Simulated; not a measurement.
The relaxed structure here is a generated cell of Ni: the first start was made by placing the elements on the sites of a structure type, and the end was not matched to a known phase here, so it may be hypothetical. Known forms of Ni include space group No. 225.

A relaxed structure of Ni. Space group P6₃/mmc (No. 194). These are PBEsol (plane waves to 420 eV, PAW, scalar-relativistic) values and carry that method's errors.

Space group P6₃/mmc (No. 194); a = 3.825 Å, b = 3.825 Å, c = 4.253 Å, α = 90.00°, β = 90.00°, γ = 120.00°

| atom | site | symmetry | x | y | z |
|---|---|---|---|---|---|
| Ni | 2b | -6m2 | 0.0000 | 0.0000 | 0.2500 |
| Ni | 2c | -6m2 | 0.3333 | 0.6667 | 0.2500 |

For Ni, the volume per atom comes out as 13.47 Å³. The band gap is no gap (metallic) and the density of states at the Fermi level is about 2.4 states/eV/atom (0.05 eV Fermi–Dirac broadening, 14×14×11 k-mesh). The magnetic moment comes out as net 0.69 μB/atom, ferromagnetic and the shortest distances is Ni–Ni 2.13 Å. The k-mesh comes out as 14×14×11.

Spin state reached: ferromagnetic (net 0.69 μB/atom), from parallel starting moments; other spin orders were not run from this start.

The run could not lose the symmetry of its start: the end is stationary, and may be a saddle point rather than a minimum.

All atoms sit on sites fixed by symmetry, so only the cell could relax.
